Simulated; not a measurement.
One stationary structure of WC. Space group P-6m2 (No. 187), AFLOW prototype AB_hP2_187_d_a (B_h, as in WC). Calculation: r2SCAN (plane waves to 500 eV, PAW, scalar-relativistic).

Space group P-6m2 (No. 187); a = 2.913 Å, b = 2.913 Å, c = 2.837 Å, α = 90.00°, β = 90.00°, γ = 120.00°

| atom | site | symmetry | x | y | z |
|---|---|---|---|---|---|
| W | 1e | -6m2 | 0.6667 | 0.3333 | 0.0000 |
| C | 1d | -6m2 | 0.3333 | 0.6667 | 0.5000 |

```yaml
volume_per_atom: 10.42 Å³
band_gap: no gap (metallic)
Density of states at the Fermi level: about 0.13 states/eV/atom (0.05 eV Fermi–Dirac broadening, 18×18×16 k-mesh)
shortest_distances: C–W 2.20 Å; C–C 2.84 Å; W–W 2.84 Å
k-mesh: 18×18×16
```

Band energies at high-symmetry points (eV from the Fermi level; labels of this space group; no spin-orbit coupling), from −5 eV up to 3.1 eV:

```tsv
point	energies
Γ	-4.46 -3.48 -3.48 0.11
M	-3.72 -3.67 -0.52 2.49
K	-4.68 -3.57 0.76 0.98 2.14
A	-2.10 -2.10 -0.57 -0.57
L	-4.48 -4.35 0.23
H	-1.72 -0.72
```

No spin polarisation in the result.

It was reached from a disturbed copy of a P6/mmm (No. 191) cell, against which it lies -1.33 eV/atom.
